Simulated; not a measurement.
Relaxed-ion elastic tensor of TiC in space group P6_3/mmc (No. 194; Ti on 2c, C on 2d) in GPa (Voigt order), the unnamed program at the PBEsol level (PAW); density 4.21 g/cm³, 11.81 Å³ per atom.

```
 269   217  90.8   0.0   0.0   0.0
 217   269  90.8   0.0   0.0   0.0
90.8  90.8   556   0.0   0.0   0.0
 0.0   0.0   0.0   147   0.0   0.0
 0.0   0.0   0.0   0.0   147   0.0
 0.0   0.0   0.0   0.0   0.0  26.1
```

**Question.** Is the crystal mechanically stable?

**Answer.** Yes: the smallest eigenvalue of C is 26.1 GPa.

**Question.** Work out the Voigt, Reuss and Hill averages.

**Answer.** K_V = 210, K_R = 205, K_H = 208; G_V = 110, G_R = 52.5, G_H = 81.4 GPa.

**Question.** Give Young's modulus, Poisson's ratio, Pugh's ratio and the universal anisotropy index.

**Answer.** E = 9KG/(3K + G) = 216 GPa; ν = 0.33; K/G = 2.55 (ductile by the Pugh limit of 1.75); A_U = 5G_V/G_R + K_V/K_R − 6 = 5.52.

**Question.** Estimate the sound speeds and the Debye temperature.

**Answer.** v_l = √((K + 4G/3)/ρ) = 8670 m/s, v_t = √(G/ρ) = 4400 m/s, mean 4930 m/s; Θ = (h/k)(3n/4πV)^(1/3) v_m = 644 K.

**Question.** How much does each axis shrink under pressure?

**Answer.** Linear compressibilities β_i = Σ_j S_ij (j = 1 to 3): x 1.8, y 1.8, z 1.2 per TPa.

The start of the workflow was typed in or built on a structure type; neither database checked (COD, Materials Project) lists it. It is not the phase usual at ambient conditions (space group No. 225). Symmetry was held in the PBEsol relaxation; whether a distortion lowers the energy is not shown. No spin polarisation was allowed. The volume moved by -18 % from the start of the relaxation. As this level gives no gap, shear constants depend on the k-mesh and smearing (Fermi–Dirac, 0.1 eV here).

Potentials: the earlier of the program's two PAW sets. The files were generated under PBE; for other functionals the program regenerates the frozen cores, and for LDA and PBEsol the local potential too.
